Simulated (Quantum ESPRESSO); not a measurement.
Field gradients of KZnF₃ from the PAW reconstruction of the field gradient on a scalar-relativistic PBE ground state (a modified build of Quantum ESPRESSO, JTH datasets), 22.5 Ha, k-mesh 6×6×6 through Γ:

```xyz
5
Lattice="4.0069 0.0000 0.0000 0.0000 4.0069 0.0000 0.0000 0.0000 4.1284" Properties=species:S:1:pos:R:3 pbc="T T T"
K      0.0000     0.0000     0.0000
Zn     2.0035     2.0035     2.0642
F      0.0000     2.0035     2.0642
F      2.0035     0.0000     2.0642
F      2.0035     2.0035     0.0000
```
The cell was made here from a computed Materials Project entry: strained by +2 % along the cube axis and by -1 % across it, atoms relaxed (PBE without dispersion, pw.x of Quantum ESPRESSO, symmetry kept). The parent is KZnF3 in Pm-3m; whether this form has been observed was not checked. Stability against distortions was not tested.

Vzz is the sum of three terms, each taken along its main axis: the smooth valence density, the ions (nucleus and frozen core) with the augmentation charges of all other spheres, and the all-electron minus smooth density in the atom's own sphere. The split hangs on the datasets.  Cores are frozen. Against all-electron runs on small test molecules, this scheme's |Vzz| missed by +4 % on Zn, −6 to +4 % (−29 % in KF) on F.

```csv
site,smooth valence density,ions and other spheres,own sphere,Vzz (a.u.)
Zn (atom 2),0.035,-0.039,___,___
"F1 (atoms 3, 4)",-0.078,0.265,___,___
F2 (atom 5),-0.060,0.230,___,___
```

### Question
Complete the blanks.

### Answer

- Zn (atom 2), own sphere: 0.184
- Zn (atom 2), Vzz (a.u.): 0.180
- F1 (atoms 3, 4), own sphere: 0.877
- F1 (atoms 3, 4), Vzz (a.u.): 1.064
- F2 (atom 5), own sphere: 0.809
- F2 (atom 5), Vzz (a.u.): 0.980
